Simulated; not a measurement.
# Calculated ⁶⁵Cu nuclear quadrupole resonance for ScCu3Se3

Cell: a computed structure from the Materials Project (it need not be an observed phase), atoms as given.

Space group R-3:H (No. 148); a = 6.8175, c = 19.1596 Å, γ = 120.00°.

```
site  Wyckoff  site symmetry       x       y       z
  Sc       6c             3.  0.0000  0.0000  0.8338
  Cu      18f              1  0.0010  0.6508  0.6267
  Se      18f              1  0.0016  0.6742  0.4228
```

One atom of each set is listed; the run and its k-mesh use a cell of 14 atoms with edges of 7.50, 7.50, 7.50 Å.

The numbers come from a DFT calculation (r2SCAN, plane waves and PAW (field gradients read without the response of the frozen cores, which leaves them typically 4 to 6 % off), scalar-relativistic, 500 eV cutoff, Γ-centred 5×5×5 k-points, Fermi–Dirac smearing 0.02 eV).

⁶⁵Cu: I = 3/2, Q = -204.0 mb (year-2017 value). Static lattice, zero field.

Task: At which frequencies do the ⁶⁵Cu NQR lines lie?

Result: For I = 3/2 there is one line, ν = (|C_Q|/2)(1 + η²/3)^½.

| site | atoms | V_zz (10²¹ V/m²) | C_Q (MHz) | η | line frequencies (MHz) |
| --- | --- | --- | --- | --- | --- |
| Cu | 6 | -1.11 | 5.48 | 0.50 | 2.85 |

Task: And for 63Cu (I = 3/2, Q = -220.0 mb) on Cu?

Result: C_Q scales with Q to 5.91 MHz, with lines at 3.08 MHz.

The run behind this (14 atoms in its input) needed 1.8 min on one thread of Intel Xeon Platinum 8488C (Sapphire Rapids), with a peak memory of 1.9 GiB. Launch command: `dft run input.yaml --threads 1 --pin off --max-ram 3072MiB --backend cpu --events-out ev --progress --plain --runs-dir out`. The host was shared with other jobs. The program was a development build.
